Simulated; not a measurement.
Values for one crystal, relaxed and computed with PBEsol (plane waves, PAW); other levels are named.

| Item | Result |
|---|---|
| Volume per atom | 9.25 Å³ |
| Electronic character | metallic (no gap) |
| Poisson's ratio | 0.41 |
| Debye temperature from the elastic constants | 462 K |
| Mechanical stability | stable (all eigenvalues of C positive) |
| Zone-centre stability | no imaginary mode at Γ |
| Density of states at the Fermi level | 0.72 states/eV per atom (mean over ±0.08 eV) |

Q: Which compound is it?
A) CoN, zinc blende
B) Ti3AlN, anti-perovskite
C) CoCl2, R-3m (Co on 3a, Cl on 6c)
D) CoPtO2, R-3m (Pt on 3a, Co on 3b, O on 6c)

A: A, CoN, zinc blende

Space group F-43m (zinc blende). The workflow started from a Materials Project entry (that database holds measured and hypothetical structures alike); the Crystallography Open Database copy checked does not list it. Its standing as an ambient phase is unchecked. Symmetry was held in the PBEsol relaxation. The run is not spin-polarised. As this level gives no gap, shear constants depend on the k-mesh and smearing (Fermi–Dirac, 0.1 eV here).

Potentials: the later of the program's two PAW sets.
